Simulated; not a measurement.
From formation energies to a reaction energy: PN

Method: DFT PBE, scalar-relativistic, plane waves, PAW. Settings: cutoff 420 eV, Γ-centred meshes spaced at most about 0.3 Å⁻¹ (2π included), Gaussian smearing. No spin polarisation.

The zero of energy is the elements' standard structures at the same level (N₂ as a molecule); no fitted shifts are applied. The references include black phosphorus.

These are static total energies at zero pressure. Weakly bound directions are ill-defined at this level, which has no dispersion term (PN Cmmm). The reference form of P is held partly by dispersion forces, which this level lacks.

A trial structure of PN (reached from: 3-, 4-connected net, elements by coordination; relaxed: space group Cmmm (No. 65), a = 3.619 Å, b = 14.250 Å, c = 2.732 Å) has a formation energy of 0.094 eV/atom. It holds P–P chains (shortest 2.29 Å). At its composition the lowest mixture among the elements and 1 reference phase computed alike (others may be missing) consists of these:

| phase | source | ΔE_f (eV/atom) |
| --- | --- | --- |
| P (solid) | element | -0.001 |
| P3N5 (C2/c) | Materials Project | -0.258 |

The lowest database cell of P (-0.001) lies slightly below the reference, hence the non-zero entry.

Task: Write the balanced decomposition and find its energy per atom, per formula unit and per mole of formula units.

Result: Balancing P and N gives 5 PN → 2 P + P3N5. The left side holds 10 atoms, and the products take 2/10 (P) and 8/10 (P3N5) of them. The mixture therefore lies at 2/10 × (-0.001) + 8/10 × (-0.258) = -0.207 eV/atom. The reaction energy is -0.207 − (0.094) = -0.301 eV/atom. Times 2 atoms that is -0.602 eV per PN, and times 96.485 it is -58 kJ per mole of PN. Decomposition is downhill, so the trial structure is unstable against this mixture.
